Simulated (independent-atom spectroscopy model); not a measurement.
Simulated survey. Each area is atoms × Dirac-Hartree-Slater cross section × dipole angular factor (unpolarised light) × TPP-2M mean free path, with flat transmission and tabulated elemental binding energies, so there are no chemical shifts. The TPP-2M gap parameter is set to 0, which shortens the paths if the solid is an insulator. Listed are full shells bound by more than 14 eV, with kinetic energy above 150 eV and area above 1 % of the strongest (a doublet is listed only if both partners pass the cuts on binding and kinetic energy, and then whole if its stronger partner passes 1 %); Auger lines and the 2s levels of N, O and F are left out, and shallow levels are bands in real solids. Conditions: photon energy 1486.7 eV, 60° between source and analyser; density 5.024 g/cm³.

Question: Every element of the compound shows at least one peak. Which elements are present, and in what ratio?

```
binding energy (eV)  relative intensity
               18.7                13.7
               63.5                 1.4
              100.0                26.6
              103.5                13.8
              159.5                14.2
             1070.8                11.5
             1116.4               100.0
             1143.2                49.0
             1299.0                19.6
```

In this model the signal per atom, relative to the largest, is 1.00 for the peak at 1116.4, 0.459 for the peak at 1070.8.

Answer: NaGa₄. Assignments: 18.7 Ga 3d, 63.5 Na 2s, 100.0 Ga 3p3/2, 103.5 Ga 3p1/2, 159.5 Ga 3s, 1070.8 Na 1s, 1116.4 Ga 2p3/2, 1143.2 Ga 2p1/2, 1299.0 Ga 2s. Intensity over signal per atom gives Ga 100.0/1.00 ≈ 100, Na 11.5/0.459 ≈ 25, in the ratio 4 : 1.
